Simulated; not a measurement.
IrW in space group Pmma (No. 51; Ir on 2f, W on 2e) under volume change, LDA (plane waves, PAW), shape and atoms relaxed at each volume.

```tsv
V (Å³/atom)	E − E(relaxed) (meV/atom)	P (GPa)
13.173	164.3	44.08
13.607	68.8	26.87
14.041	[?]	[?]
14.476	0.0	0.00
14.910	14.5	-10.40
15.344	[?]	[?]
15.779	117.2	-26.53
```

Question: Fill in the missing entries.

Answer: 
- 14.041, E − E(relaxed) (meV/atom): 16.2
- 14.041, P (GPa): 12.32
- 15.344, E − E(relaxed) (meV/atom): 54.9
- 15.344, P (GPa): -19.17

Question: What does a third-order Birch–Murnaghan fit give for V₀, B₀ and B′?

Answer: V₀ = 14.48 Å³/atom, B₀ = 376 GPa, B′ = 4.6.

The first step of the workflow began from a Materials Project structure, measured or hypothetical; the Crystallography Open Database files this formula in space group No. 51, but the cells were not matched. Its standing as an ambient phase is unchecked. The LDA relaxation kept the symmetry of its start; of distortions, only those at the zone centre were tested. The run is not spin-polarised. Spin–orbit coupling is left out wherever it is not named.

Potentials: the later of the program's two PAW sets.
